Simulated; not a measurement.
YbTl₃ (Cu3Au type, Pm-3m) at seven volumes, r²SCAN (plane waves, PAW), scaled uniformly. One row is withheld.

| V (Å³/atom) | P (GPa) |
|---|---|
| 24.611 | ? |
| 25.423 | 2.94 |
| 26.234 | 1.33 |
| 27.046 | 0.00 |
| 27.857 | -1.09 |
| 28.668 | -1.98 |
| 29.480 | -2.74 |

**Question.** Fit the shown pressures and predict the withheld one.

**Answer.** P = (3/2)B₀(x^(7/2) − x^(5/2))[1 + (3/4)(B′ − 4)(x − 1)] with x = (V₀/V)^(2/3). Least squares on the six rows gives V₀ = 27.049 Å³/atom, B₀ = 40.1 GPa, B′ = 5.41. At V = 24.611, x = 1.0650 and P = 4.89 GPa. The run itself gave 4.90 GPa.

The workflow started from an entry of the Crystallography Open Database (COD). Its standing as an ambient phase is unchecked. The r²SCAN relaxation kept the symmetry of its start; its stability against distortions is not shown here. The workflow began spin-polarised and lost its moments. The 4f shell is in the valence and nearly full (13.8 electrons), as in divalent, non-magnetic Yb. No Hubbard U is applied. Spin–orbit coupling is left out wherever it is not named.

Potentials: the later of the program's two PAW sets.
